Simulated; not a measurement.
Monolayer MoGe$_{2}$N$_{4}$ (MA2Z4 (prismatic core, outer Z over the empty site)-type, P-6m2 in the vacuum cell, 7 atoms) under equal strain ε along x and y, atoms relaxed, r²SCAN+D4 (plane waves, PAW). Strained cells keep size and symmetry, so buckling is not allowed; words on stability below refer to the unstrained layer.

```tsv
ε (%)	tension xx (N/m)	gap on the k-mesh (eV)
-4	-29.94	1.97
-2	-13.86	1.49
0	0.00	1.11
2	11.77	0.80
4	?	?
```

Task: Fit the shown tensions and predict the withheld one.

Result: A parabola gives σ = 0.02 + 641.1ε + (-2694)ε² N/m, whose slope estimates C11 + C12. At ε = 0.04 that is 21.35 N/m. The run itself gave 21.60 N/m.

Task: Do the same for the gap, with a straight line.

Result: E_g = 1.15 + (-19.45)ε eV gives 0.37 eV. The run gave 0.58 eV, so a line does not hold over the range.

The layer was typed in or built on a layer type; whether it exists free-standing was not checked. The cell was relaxed with r²SCAN+D4 under the symmetry of its start; its stability against distortions is not shown here. No spin polarisation was allowed. Spin–orbit coupling is left out wherever it is not named.

Potentials: the later of the program's two PAW sets.
